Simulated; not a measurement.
Relaxed hypothetical WGe (rock salt):

```
WGe
1.0
    0.00000     5.12164     5.12164
    2.56082     2.56082     5.12164
    2.56082     2.56082     0.00000
Ge W
2 2
Direct
  0.00000   0.00000   0.00000
  0.50000   0.00000   0.00000
  0.00000   0.50000   0.50000
  0.50000   0.50000   0.50000
```

A phonon eigenvector at X = (0.5, 0.5, 0.0) is frozen into this cell: atom i moves by Q times the vector below, so Q is the largest atomic displacement, in Å. The cell is held. (q is in reciprocal vectors of the primitive cell; the cell shown is doubled to hold the pattern.)

```json
[
 {"atom": "Ge1", "x": "0.000", "y": "0.000", "z": "0.828"},
 {"atom": "Ge2", "x": "0.000", "y": "0.000", "z": "-0.828"},
 {"atom": "W3", "x": "0.000", "y": "0.000", "z": "1.000"},
 {"atom": "W4", "x": "0.000", "y": "0.000", "z": "-1.000"}
]
```

Calculation: r2SCAN (plane waves to 500 eV, PAW, scalar-relativistic). k mesh 16×16×16 (Γ-centred), Fermi-Dirac smearing 0.05 eV. Energies are smeared free energies. With partly filled bands, energies and forces of such displacements shift with the k mesh and the smearing. Spin-orbit coupling is left out, though W is heavy. WGe is run without spin polarisation. WGe was placed on the rocksalt prototype; in this space group it isn't among the measured cells at hand, so it is a hypothetical phase, unless it forms under other conditions. WGe was relaxed with its symmetry unable to fall. The zero of ΔE is the undisplaced structure.

The scan covers Q from -0.660 to 0.660 Å in 13 points.

Q: Which space group does the distorted structure have?

A: P4/nmm (No. 129), lowered from Fm-3m.

Q: Is this a single well or a double well?

A: A double well: the undisplaced structure is a maximum between two minima.

Q: By a smooth curve through the points, how far does the most displaced atom move to reach the deepest minimum?

A: 0.61 Å from zero.

Q: What is the energy change at Q = 0.660 Å?

A: -1684 meV/cell.

Q: By a smooth curve, how deep is the well, measured from the undisplaced structure?

A: 1723 meV/cell, cell held fixed.

(For displaced atoms, the force is minus the slope of the energy, and its curvature is a force constant, which sets phonon frequencies.)
